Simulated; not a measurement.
A bilayer cut from bulk WS₂ (2H-MoS2 type, space group P6_3/mmc), in the bulk's stacking and in-plane cell, with 15 Å of vacuum. The upper layer (atoms 4 to 6) slides over the lower.

```
CELL_PARAMETERS angstrom
      3.15408     0.00000     0.00000
      1.57704     2.73152     0.00000
      0.00000     0.00000    24.21812
ATOMIC_POSITIONS crystal
  S  0.33333 0.33333 0.30923
  W  0.66667 0.66667 0.37436
  S  0.33333 0.33333 0.43942
  S  0.66667 0.66667 0.56058
  W  0.33333 0.33333 0.62564
  S  0.66667 0.66667 0.69077
```

In-plane vectors a = (3.154, 0.000) Å, b = (1.577, 2.732) Å, area 8.62 Å². The shift is x·a + y·b, and the map repeats with period 1 in x and y. Atoms relax along the normal only. γ = [E(shift) − E(0)] / area.

Level of theory: PBE-D3(BJ) (plane waves to 420 eV, PAW, scalar-relativistic). k mesh 12×12×1 (Γ-centred), Fermi-Dirac smearing 0.05 eV. Energies are extrapolated to zero smearing. Spin-orbit coupling is left out, though W is heavy. WS2 is run without spin polarisation. WS2 was relaxed with its symmetry unable to fall. The zero of γ is zero shift.

| γ (mJ/m²) | x = 0.000 | x = 0.167 | x = 0.333 | x = 0.500 | x = 0.667 | x = 0.833 |
|---|---|---|---|---|---|---|
| y = 0.000 | 0 | 40 | 96 | … | 96 | 40 |
| y = 0.167 | 40 | 51 | 64 | 64 | 51 | 40 |
| y = 0.333 | 96 | 64 | 42 | 64 | 96 | 108 |
| y = 0.500 | … | 64 | 64 | … | … | … |
| y = 0.667 | 96 | 51 | 96 | … | 165 | … |
| y = 0.833 | 40 | 40 | 108 | … | … | 108 |

Task: Complete the blanks.

Result: 
- y = 0.000, x = 0.500: 116
- y = 0.500, x = 0.000: 116
- y = 0.500, x = 0.500: 116
- y = 0.500, x = 0.667: 148
- y = 0.500, x = 0.833: 148
- y = 0.667, x = 0.500: 148
- y = 0.667, x = 0.833: 148
- y = 0.833, x = 0.500: 148
- y = 0.833, x = 0.667: 148

(The slope of γ gives the shear force per area between the displaced halves; near zero shift its curvature is an elastic stiffness.)
